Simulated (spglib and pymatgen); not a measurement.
# Li2O2 in P6₃/mmc

Space group P6₃/mmc (No. 194); a = b = 3.103 Å, c = 7.570 Å, α = β = 90.00°, γ = 120.00°

| atom | site | symmetry | x | y | z |
|---|---|---|---|---|---|
| Li | 2a | -3m. | 0.0000 | 0.0000 | 0.0000 |
| Li | 2c | -6m2 | 0.3333 | 0.6667 | 0.2500 |
| O | 4f | 3m. | 0.6667 | 0.3333 | 0.1486 |

Question: Do the factor-group analysis of the Γ-point phonons.

Answer: Point group 6/mmm, 8 atoms in the primitive cell, 24 modes. Γ = A1g + 2B1g + E1g + 2E2g + 3A2u + 2B2u + 3E1u + 2E2u. Acoustic: A2u + E1u. IR active: 2A2u + 2E1u. Raman active: A1g + E1g + 2E2g. Silent: 2B1g + 2B2u + 2E2u. (Labels as in phonopy's character tables, standard setting.)

Question: Which tensor components does the point group allow?

Answer: Point group: 6/mmm
Centre of inversion: yes
Chiral (Sohncke) group: no
Spontaneous polarisation: forbidden
Dielectric tensor: 2 independent; non-zero ε11, ε22, ε33
Piezoelectric tensor: all zero
Elastic tensor: 5 independent; non-zero C11, C12, C13, C22, C23, C33, C44, C55, C66

(Cartesian frame: a along x, b in the xy plane; Voigt indices.)

Coordinates from mp-841 of the Materials Project (computed, not measured). By spglib and pymatgen, symprec 0.01 Å.
